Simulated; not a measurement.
A: hypothetical FeGe (rock salt), a = b = c = 5.022 Å, α = β = γ = 90.00°
B: BaTiO$_{3}$ (cubic perovskite), a = b = c = 3.994 Å, α = β = γ = 90.00°
C: Cs (bcc, W type), a = 6.275 Å, b = 6.275 Å, c = 6.275 Å, α = 90.00°, β = 90.00°, γ = 90.00°

Scan: energy against volume (even scaling of the relaxed cell, symmetry kept). One method and one kind of scan serve all of them; meshes and ranges differ. All were relaxed with their symmetry unable to fall. BaTiO3 is run without spin polarisation. FeGe was placed on the rocksalt prototype; in this space group it isn't among the measured cells at hand, so it is a hypothetical phase, unless it forms under other conditions; the measured ambient cells at hand have space group No. 198. Relaxed FeGe ends ferromagnetic. The relaxed volume of Cs is well above the measured one; the method has no dispersion term. This is a high-temperature form of BaTiO3. The magnetic order is the one the run started from; other orders were not tried. (This holds for the magnetic or f-shell members.)

**Question.** Rank these by bulk modulus (fitted) (highest first), as r2SCAN (plane waves to 500 eV, PAW, scalar-relativistic) gives it.

**Answer.** B (180 GPa), A (86.5 GPa), C (1.8 GPa)

(A scan under strain: stresses follow from slopes of the energy per volume, elastic moduli from its curvatures.)
